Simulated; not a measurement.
Consider the following.

BeAg:
```cif
data_AgBe
_chemical_formula_sum 'Be1 Ag1'
_space_group_name_H-M_alt 'Pm-3m'
_space_group_IT_number 221
_space_group_name_Hall '-P 4 2 3'
_cell_length_a 2.90943
_cell_length_b 2.90943
_cell_length_c 2.90943
_cell_angle_alpha 90.000
_cell_angle_beta 90.000
_cell_angle_gamma 90.000
loop_
_atom_site_label
_atom_site_type_symbol
_atom_site_symmetry_multiplicity
_atom_site_Wyckoff_symbol
_atom_site_fract_x
_atom_site_fract_y
_atom_site_fract_z
_atom_site_occupancy
Be1 Be 1 a 0.00000 0.00000 0.00000 1
Ag1 Ag 1 b 0.50000 0.50000 0.50000 1
```

This is the PBEsol-relaxed structure.

Q: All from plane-wave PAW PBEsol, unless another level is named. Estimate the density of states at the Fermi level.

A: 0.25 states/eV per atom (mean over ±0.08 eV).

Q: And the formation energy from the elements (no fitted shifts)?

A: 0.087 eV/atom.

Q: Give the gap with spin–orbit coupling.

A: none (metallic).

The start of the workflow was typed in or built on a structure type; neither database checked (COD, Materials Project) lists it. Whether it is the stable phase at ambient conditions was not checked. The cell was relaxed with PBEsol under the symmetry of its start; of distortions, only those at the zone centre were tested. No spin polarisation was allowed. The references are the lowest solids computed at this level, not always the standard phases. Scalar-relativistic: spin–orbit coupling is off unless named, which matters more the heavier the elements.

Potentials: the earlier of the program's two PAW sets. The files were generated under PBE; for other functionals the program regenerates the frozen cores, and for LDA and PBEsol the local potential too.
